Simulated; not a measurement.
# Formation energy of antiNiAs-structured PaS

Method: PBEsol, scalar-relativistic; collinear spin; PAW, 420 eV, 10×10×6 k-mesh, Gaussian smearing of 0.05 eV; PAW files: the program's generated set soft_2.

This is a trial structure: such lanthanide and actinide compounds mostly take the rock-salt structure.

The structure is hexagonal, space group P6_3/mmc (No. 194). Conventional cell: a = 3.616 Å, b = 3.616 Å, c = 7.100 Å, α = 90.00°, β = 90.00°, γ = 120.00°. Pa (site symmetry -6m2) is surrounded by 6 S at 2.74 Å. Around S (site symmetry -3m) lie 6 Pa at 2.74 Å. (Shells end 15 % past the nearest neighbour.)

The elements were computed in their standard states with the same datasets, cutoff and functional (metals past bismuth relaxed, though not below 94.5 % of their measured volumes, the rest of the way estimated from pressure and bulk modulus). Absolute energies hang on the potentials; compare differences alone.

Energy of the relaxed cell (4 atoms, smearing extrapolated to zero): -28709.937 eV. Elements, in eV/atom: Pa -13466.883, S -884.892.

Problem. What is the formation energy?

Solution. [-28709.937 − (2 × -13466.883 + 2 × -884.892)] / 4 = -1.60 eV/atom, or -154 kJ per mole of atoms.

The value is for 0 K, without zero-point energy. Uncorrected semilocal values for oxides, chalcogenides and halides often miss by tenths of an eV an atom. A negative value shows stability against the elements alone, not against other compounds or structures.

Scalar-relativistic only: spin–orbit splittings of the heavy atoms' levels are missing. The run wasn't fully tested for a lower electronic state. The starting moments died out; a magnetic state reached from other starts isn't excluded.

Timing: 5 of the runs behind this (inputs of 4 atoms) took 15 to 20 s of wall time each (median 18 s), on 4 threads of Arm Neoverse V2. Launch command: `dft run input.yaml --threads 4 --pin off --max-ram 4096MiB --backend cpu --events-out ev --progress --plain --runs-dir out`. The hosts were shared with other jobs. The program was a development build.
